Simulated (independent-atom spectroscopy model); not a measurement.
## YAl₃: ion backscattering

Material: YAl₃, density 3.61 g/cm³ (from a DFT-relaxed cell). Calculated for a thin film: kinematic factor at the mean atomic weight, Rutherford cross section in the laboratory frame with L'Ecuyer screening, area = atoms × cross section. Energy loss, isotope splitting and nuclear resonances are left out, resolution is ideal, and atoms about as light as the ion give no peak.

Input settings:

```yaml
task: "rbs"
elements: ["Y", "Al"]
counts: [1, 3]
density: 3.61   # g/cm^3
ion: "Li"
ion_energy: 2.0   # MeV
scattering_angle: 170   # deg
```

Conditions: 2 MeV ⁷Li ions, scattering angle 170°.

| energy (keV) | assignment | relative intensity | kinematic factor | cross section (b/sr) |
| --- | --- | --- | --- | --- |
| 695 | Al | 29.6 | 0.3476 | 0.435 |
| 1461 | Y | 100.0 | 0.7306 | 4.40 |

Problem. How do the shares of the listed intensity compare with the atomic fractions?

Solution. Y: 77.1 % of the intensity, 25.0 % of the atoms; Al: 22.9 % of the intensity, 75.0 % of the atoms. The Rutherford cross section grows roughly as Z².
